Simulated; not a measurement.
```yaml
crystal:
  lattice:
    - [2.57491, 0.00000, 0.00000]
    - [0.00000, 2.57491, 0.00000]
    - [0.00000, 0.00000, 2.57491]
  atoms:
    - { symbol: Mo, position: [0.00000, 0.00000, 0.00000] }
```

Task: Give the reciprocal lattice vectors (with 2π) and the volume of the Brillouin zone.

Result: rows in 1/Å:
```
2.4402  0.0000  0.0000
0.0000  2.4402  0.0000
0.0000  0.0000  2.4402
```

Zone volume 14.53 Å⁻³.

Task: How many irreducible k-points remain of a Γ-centred 17×17×17 mesh, with time reversal?

Result: 165 of 4913.

The structure was relaxed: PBEsol, not spin-polarised, no dispersion term. The cell is a decorated prototype, which may or may not be a known phase. Worked out with spglib and pymatgen to 0.01 Å.
